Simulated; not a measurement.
## Is this Hf₃GeW stable against decomposition?

Computed with DFT PBE, scalar-relativistic, plane waves, PAW. Settings: cutoff 420 eV, Γ-centred meshes spaced at most about 0.3 Å⁻¹, and about 0.25 Å⁻¹ or finer for metals (2π included), Gaussian smearing. No spin polarisation.

Energies over the elements count from the elements' standard structures at the same level, with no fitted energy shifts.

These are static total energies at zero pressure. These runs have no spin–orbit coupling, which can matter for Hf and W.

The competitors are the elements and 9 reference phases of this chemical system (from databases or known types, among them Ge2W, Ge3W5, Hf2Ge, Hf3Ge, Hf3Ge2, Hf5Ge4, HfGe, HfGe2), relaxed at the same level; other known phases may be missing.

The candidate was reached from: GaFe3As type (P-6m2).

```cif
data_structure
_symmetry_space_group_name_H-M 'P-6m2'
_symmetry_Int_Tables_number 187
_cell_length_a 4.4036
_cell_length_b 4.4036
_cell_length_c 6.6143
_cell_angle_alpha 90.000
_cell_angle_beta 90.000
_cell_angle_gamma 120.000
_cell_volume 111.08
loop_
_atom_site_label
_atom_site_type_symbol
_atom_site_symmetry_multiplicity
_atom_site_Wyckoff_symbol
_atom_site_fract_x
_atom_site_fract_y
_atom_site_fract_z
_atom_site_occupancy
Hf1 Hf 2 i 0.66667 0.33333 0.26497 1
Hf2 Hf 1 a 0.00000 0.00000 0.00000 1
Ge1 Ge 1 b 0.00000 0.00000 0.50000 1
W1 W 1 c 0.33333 0.66667 0.00000 1
```

Q: Is it stable, and against what?

A: Not stable. Its formation energy is 0.363 eV/atom. The lowest competing mixture at this composition is this:

```csv
phase,space group,source,share of atoms,ΔE_f (eV/atom)
Hf,-,element,0.1000,-0.0012
Hf2Ge,I4/mcm (No. 140),Materials Project,0.6000,-0.651
HfW2,Fd-3m (No. 227),COD,0.3000,-0.164
```

The lowest database cell of Hf (-0.0012) lies slightly below the reference, hence the non-zero entry.

The mixture lies at -0.440 eV/atom, and the candidate lies 0.80 eV/atom above it. The candidate matches no cell in the subsets of the Crystallography Open Database and the Materials Project at hand. The margin is far too high for a likely synthesis.
